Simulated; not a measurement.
TaSi$_{2}$:
Space group P6₄22 (No. 181); a = b = 4.7799 Å, c = 6.5539 Å, α = β = 90.00°, γ = 120.00°

| atom | site | symmetry | x | y | z |
|---|---|---|---|---|---|
| Ta | 3c | 222 | 0.5000 | 0.0000 | 0.0000 |
| Si | 6i | ..2 | 0.1582 | 0.3164 | 0.0000 |

Relaxed with plane-wave PAW r²SCAN. Indices refer to the conventional cell of P6_422, a = 4.780 Å, b = 4.780 Å, c = 6.554 Å, α = 90.00°, β = 90.00°, γ = 120.00°.

Simulate the powder diffraction pattern (Cu Kα, λ = 1.54184 Å; lines above 1 %) up to 2θ = 90°.

Simulated powder pattern, Cu Kα, λ = 1.54184 Å (kinematic, ideal powder, no thermal factors, no anomalous dispersion; the 30 strongest lines at most, above 1 %, up to 2θ = 90°):

```
2θ (°)  d (Å)  I/Imax (%)         hkl
------  -----  ----------  ----------
21.47   4.139          15  (1 0 -1 0)
25.45   3.500         100  (1 0 -1 1)
34.92   2.569          46  (1 0 -1 2)
37.64   2.390          11  (1 1 -2 0)
40.16   2.245          75  (1 1 -2 1)
41.33   2.185          26      (0003)
43.74   2.070          28  (2 0 -2 0)
47.03   1.932         4.4  (1 0 -1 3)
47.06   1.931          48  (1 1 -2 2)
57.12   1.612         6.7  (1 1 -2 3)
59.04   1.565         3.4  (2 1 -3 0)
60.80   1.523         9.9  (1 0 -1 4)
60.87   1.522          19  (2 1 -3 1)
61.74   1.503          21  (2 0 -2 3)
66.19   1.412          15  (2 1 -3 2)
67.93   1.380         2.1  (3 0 -3 0)
69.57   1.351          15  (1 1 -2 4)
69.63   1.350          15  (3 0 -3 1)
74.61   1.272         3.5  (2 1 -3 3)
74.63   1.272          12  (3 0 -3 2)
76.18   1.250         5.2  (1 0 -1 5)
80.35   1.195          12  (2 2 -4 0)
82.72   1.167         2.5  (3 0 -3 3)
84.26   1.149         9.3  (1 1 -2 5)
85.89   1.132         7.6  (2 1 -3 4)
85.95   1.131         8.0  (3 1 -4 1)
89.78   1.092         3.1      (0006)
```

The workflow started from a Materials Project entry (that database holds measured and hypothetical structures alike); the Crystallography Open Database files this formula in space group No. 181, but the cells were not matched. Whether it is the stable phase at ambient conditions was not checked. Symmetry was held in the r²SCAN relaxation; whether a distortion lowers the energy is not shown. The run is not spin-polarised. Spin–orbit coupling is left out wherever it is not named.

Potentials: the later of the program's two PAW sets.
